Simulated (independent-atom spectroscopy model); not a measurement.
X-ray reflectivity of Ni / Si

Calculated: specular X-ray reflectivity by Parratt recursion with Névot-Croce roughness and Henke factors; no beam divergence or background; θ is the grazing angle of incidence, not 2θ. Photon energy 8047.8 eV; layers from the top.

```tsv
layer	density (g/cm³)	thickness (nm)	roughness of its top (nm)
Ni	7.72	13	0.93
Si	2.33	substrate	0.62
```

(θ (°), log₁₀ R): (0.100, -0.01), (0.150, -0.01), (0.200, -0.01), (0.250, -0.03), (0.300, -0.05), (0.350, -0.13), (0.400, -0.36), (0.450, -1.00), (0.500, -2.62), (0.550, -1.79), (0.600, -1.62), (0.650, -1.80), (0.700, -2.26), (0.750, -3.29), (0.800, -3.44), (0.850, -2.79), (0.900, -2.68), (0.950, -2.83), (1.000, -3.22), (1.050, -4.06), (1.100, -4.82), (1.150, -3.83), (1.200, -3.62), (1.250, -3.67), (1.300, -3.93), (1.350, -4.45), (1.400, -5.30), (1.450, -4.88), (1.500, -4.55), (1.550, -4.50), (1.600, -4.64), (1.650, -4.95), (1.700, -5.41), (1.750, -5.64), (1.800, -5.45), (1.850, -5.34), (1.900, -5.39), (1.950, -5.57), (2.000, -5.85), (2.050, -6.12), (2.100, -6.20), (2.150, -6.16), (2.200, -6.18), (2.250, -6.28), (2.300, -6.46), (2.350, -6.67), (2.400, -6.83), (2.450, -6.91), (2.500, -6.96), (2.550, -7.05), (2.600, -7.17), (2.650, -7.33), (2.700, -7.49), (2.750, -7.62), (2.800, -7.73), (2.850, -7.83), (2.900, -7.94), (2.950, -8.08), (3.000, -8.23), (3.050, -8.37)

The reflectivity stays below one half from 0.4° on. Away from its ends the grid shows 6 minima deeper than 0.02 in log₁₀ R, and log₁₀ R is -8.4 at 3.05°.
